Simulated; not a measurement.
Given:

Relaxed TiO₂ (rutile):

```yaml
crystal:
  lattice:
    - [4.64343, 0.00000, 0.00000]
    - [0.00000, 4.64343, 0.00000]
    - [0.00000, 0.00000, 2.96381]
  atoms:
    - { symbol: Ti, position: [0.00000, 0.00000, 0.00000] }
    - { symbol: Ti, position: [0.50000, 0.50000, 0.50000] }
    - { symbol: O, position: [0.30513, 0.30513, 0.00000] }
    - { symbol: O, position: [0.80513, 0.19487, 0.50000] }
    - { symbol: O, position: [0.19487, 0.80513, 0.50000] }
    - { symbol: O, position: [0.69487, 0.69487, 0.00000] }
```

A phonon eigenvector at Γ is frozen into this cell: atom i moves by Q times the vector below, so Q is the largest atomic displacement, in Å. The cell is held.

```json
[
 {"atom": "Ti1", "x": "0.000", "y": "0.000", "z": "-0.668"},
 {"atom": "Ti2", "x": "0.000", "y": "0.000", "z": "-0.668"},
 {"atom": "O3", "x": "0.000", "y": "0.000", "z": "1.000"},
 {"atom": "O4", "x": "0.000", "y": "0.000", "z": "1.000"},
 {"atom": "O5", "x": "0.000", "y": "0.000", "z": "1.000"},
 {"atom": "O6", "x": "0.000", "y": "0.000", "z": "1.000"}
]
```

All values below come from PBE (plane waves to 420 eV, PAW, scalar-relativistic). k mesh 7×7×11 (Γ-centred), fixed occupations. TiO2 is run without spin polarisation. TiO2 was relaxed with its symmetry unable to fall. The zero of ΔE is the undisplaced structure.

The scan covers Q from -0.110 to 0.110 Å in 13 points.

Q: Which space group does the distorted structure have?

A: P4_2nm (No. 102), lowered from P4_2/mnm.

Q: Is the energy the same for equal positive and negative displacements?

A: Even: the same for both signs.

Q: Is this a single well or a double well?

A: A double well: the undisplaced structure is a maximum between two minima.

Q: What is the energy change at Q = 0.110 Å?

A: 31.7 meV/cell.

Q: By a smooth curve through the points, how far does the most displaced atom move to reach the deepest minimum?

A: 0.052 Å from zero.

(A displaced cell: forces are minus the slopes of the energy, force constants its curvatures, and phonons follow from these.)
